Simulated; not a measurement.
A: Si (diamond), a = 5.4442 Å, b = 5.4442 Å, c = 5.4442 Å, α = 90.00°, β = 90.00°, γ = 90.00°
B: Nb (bcc, W type), a = b = c = 3.3027 Å, α = β = γ = 90.00°
C: hypothetical YSi (rock salt), a = 5.834 Å, b = 5.834 Å, c = 5.834 Å, α = 90.00°, β = 90.00°, γ = 90.00°
D: Mo (bcc, W type), a = 3.151 Å, b = 3.151 Å, c = 3.151 Å, α = 90.00°, β = 90.00°, γ = 90.00°
E: hypothetical PdGe (rock salt), a = b = c = 5.166 Å, α = β = γ = 90.00°

Scan: energy against volume (even scaling of the relaxed cell, symmetry kept). One method and one kind of scan serve all of them; meshes and ranges differ. All were relaxed with their symmetry unable to fall. Mo is run without spin polarisation. Nb is run without spin polarisation. PdGe is run without spin polarisation. PdGe was placed on the rocksalt prototype; in this space group it isn't among the measured cells at hand, so it is a hypothetical phase, unless it forms under other conditions; the measured ambient cells at hand have space group No. 62. YSi is run without spin polarisation. YSi was placed on the rocksalt prototype; in this space group it isn't among the measured cells at hand, so it is a hypothetical phase, unless it forms under other conditions.

Question: Put the candidates in order of bulk modulus (fitted), lowest first, for r2SCAN (plane waves to 500 eV, PAW, scalar-relativistic).

Answer: C (68.1 GPa), A (96.4 GPa), E (120 GPa), B (174 GPa), D (270 GPa)

(A scan under strain: stresses follow from slopes of the energy per volume, elastic moduli from its curvatures.)
